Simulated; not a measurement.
In plane-wave PAW r²SCAN, Y2CN2O2 in the trigonal phase (P-3m1; Y on 2d, C on 1a, N on 2c, O on 2d) relaxes to a = 3.708 Å, c = 8.180 Å. C has 2 nearest neighbours from 1.23 Å (linear); O has 4 nearest neighbours from 2.22 Å (tetrahedral). Its formation energy from the elements is -2.39 eV/atom, with no fitted shifts.

It is gapped at this level: 4.37 eV (smallest direct gap 4.38 eV). HSE06 on the same cell gives 5.21 eV. Gap from r²SCAN with spin–orbit coupling: 4.37 eV. The electron mass is 0.63, 0.63, 1.3 mₑ (principal values). The hole mass is 1.8, 2.7, 4.9 mₑ (principal values).

An equation-of-state fit gives a bulk modulus of 129 GPa. Bader charges are Y +2.22, C +1.76, N -1.67, O -1.43 e.

The workflow started from a Materials Project entry (that database holds measured and hypothetical structures alike); the Crystallography Open Database copy checked does not list it. Its standing as an ambient phase is unchecked. The cell was relaxed with r²SCAN under the symmetry of its start; its stability against distortions is not shown here. The run is not spin-polarised. The references are the lowest solids computed at this level, not always the standard phases (solids in place of the gases). Spin–orbit coupling is left out wherever it is not named.

Potentials: the later of the program's two PAW sets.
